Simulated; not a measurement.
GdSi$_{2}$Ni$_{2}$:
```
CELL_PARAMETERS angstrom
     -1.98370     1.98370     4.76408
      1.98370    -1.98370     4.76408
      1.98370     1.98370    -4.76408
ATOMIC_POSITIONS crystal
  Gd 0.00000 0.00000 0.00000
  Si 0.62887 0.62887 0.00000
  Si 0.37113 0.37113 0.00000
  Ni 0.25000 0.75000 0.50000
  Ni 0.75000 0.25000 0.50000
```
The run started spin-polarised and ended ferromagnetic.

Relaxed with r²SCAN.

Q: Tabulate the valence density and the electron localisation function along the shortest Gd–Si contact (3.06 Å), r²SCAN in a plane-wave PAW code.

A: 

| distance from Gd (Å) | density (e/Å³) | ELF |
|---|---|---|
| 0.31 | 10.82 | 0.59 |
| 0.46 | 7.76 | 0.80 |
| 0.61 | 4.62 | 0.84 |
| 0.77 | 2.35 | 0.80 |
| 0.92 | 1.11 | 0.66 |
| 1.07 | 0.52 | 0.38 |
| 1.22 | 0.28 | 0.15 |
| 1.38 | 0.19 | 0.10 |
| 1.53 | 0.18 | 0.18 |
| 1.68 | 0.20 | 0.38 |
| 1.84 | 0.24 | 0.56 |
| 1.99 | 0.30 | 0.65 |
| 2.14 | 0.35 | 0.65 |
| 2.30 | 0.38 | 0.57 |
| 2.45 | 0.33 | 0.39 |
| 2.60 | 0.22 | 0.24 |
| 2.76 | 0.12 | 0.24 |

The density is the valence pseudo-density with augmentation charge, so density and ELF within about 1 Å of a nucleus are not all-electron values.

Space group I4/mmm. The first step of the workflow began from a Materials Project structure, measured or hypothetical; the Crystallography Open Database copy checked does not list it. Its standing as an ambient phase is unchecked. The cell was relaxed with r²SCAN under the symmetry of its start; its stability against distortions is not shown here. The final state is ferromagnetic, the only order run, not a proven ground state. The 4f shell is in the valence, and the state reached may lie above the lowest one. Other orbital occupations within this spin state were not tried. No Hubbard U is applied. Scalar-relativistic: spin–orbit coupling is off unless named, which matters more the heavier the elements.

Potentials: the later of the program's two PAW sets.
